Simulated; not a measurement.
The relaxation started from an entry of Materials Project.

One stationary structure of AlPt$_{3}$. Space group I4/mcm (No. 140). Calculation: PBEsol (plane waves to 420 eV, PAW, scalar-relativistic).

```xyz
8
Lattice="-2.7274 2.7274 3.9143 2.7274 -2.7274 3.9143 2.7274 2.7274 -3.9143" Properties=species:S:1:pos:R:3 pbc="T T T"
Al     0.0000     2.7274     1.9572
Al     2.7274     0.0000     1.9572
Pt     0.0000     0.0000     5.8715
Pt     0.0000     0.0000     1.9572
Pt     3.9119     1.1845     0.0000
Pt    -1.1845     1.5429     3.9143
Pt     1.5429     1.1845     3.9143
Pt     1.1845     1.5429     0.0000
```

```yaml
volume_per_atom: 14.56 Å³
band_gap: zero (metallic)
Density of states at the Fermi level: about 0.48 states/eV/atom (0.05 eV Fermi–Dirac broadening, 12×12×12 k-mesh)
shortest_distances: Al–Pt 2.58 Å; Pt–Pt 2.75 Å
k-mesh: 12×12×12
```

Band energies at high-symmetry points (eV from the Fermi level; labels of this space group; no spin-orbit coupling), from −5 eV up to 5.0 eV:

```csv
point,energies
Γ,-4.06 -4.06 -3.76 -2.62 -2.62 -2.55 -2.54 -2.54 -2.53 -2.32 -2.20 -2.13 -2.13 -2.05 -1.36 -1.09 -0.97 -0.53 -0.53 -0.20 -0.09 0.21 0.63 0.63 1.15 1.19 1.19 3.73 4.38 4.56 4.56
X,-4.66 -4.59 -4.57 -4.49 -4.22 -4.06 -3.54 -3.47 -3.44 -3.28 -3.21 -2.81 -2.76 -2.47 -2.44 -2.37 -2.29 -1.72 -1.66 -1.24 -1.21 -0.94 -0.80 0.56 1.55 1.63 4.30
P,-4.43 -4.43 -4.38 -4.38 -3.65 -3.65 -3.47 -3.47 -2.99 -2.99 -2.42 -2.42 -2.01 -2.01 -1.39 -1.39 -1.32 -1.32 -1.15 -1.15 -0.61 -0.61 2.62 2.62 2.68 2.68
N,-4.83 -4.83 -4.61 -4.61 -4.07 -4.07 -3.73 -3.73 -3.42 -3.42 -2.52 -2.52 -2.28 -2.28 -1.94 -1.94 -1.86 -1.86 -1.48 -1.48 -0.24 -0.24 0.71 0.71 1.82 1.82 2.19 2.19
M,-4.85 -4.68 -4.56 -4.56 -3.97 -3.86 -3.86 -3.54 -3.39 -3.35 -3.35 -2.65 -2.47 -2.45 -2.18 -2.18 -2.11 -2.11 -2.03 -2.01 -1.70 -1.39 -0.42 0.52 1.74 1.74 4.96
S,-4.97 -4.93 -4.87 -4.70 -4.37 -4.17 -4.03 -3.97 -3.96 -3.76 -2.94 -2.82 -2.78 -2.78 -2.23 -2.15 -2.00 -1.97 -1.80 -1.70 -1.43 -1.19 -0.91 -0.75 -0.10 1.71 2.76 4.03 4.19 4.82 4.98
S0,-4.97 -4.93 -4.87 -4.70 -4.37 -4.17 -4.03 -3.97 -3.96 -3.76 -2.94 -2.82 -2.78 -2.78 -2.23 -2.15 -2.00 -1.97 -1.80 -1.70 -1.43 -1.19 -0.91 -0.75 -0.10 1.71 2.76 4.03 4.19 4.82 4.98
R,-4.95 -4.51 -4.29 -4.22 -4.15 -3.77 -3.57 -3.41 -3.32 -3.22 -2.97 -2.83 -2.58 -2.13 -2.13 -1.88 -1.54 -1.39 -1.20 -1.11 -0.86 -0.56 -0.42 2.68 2.68 2.73 3.06
```

No spin polarisation in the result.

The run could not lose the symmetry of its start; a randomly shaken copy of 8 atoms returns to this structure.
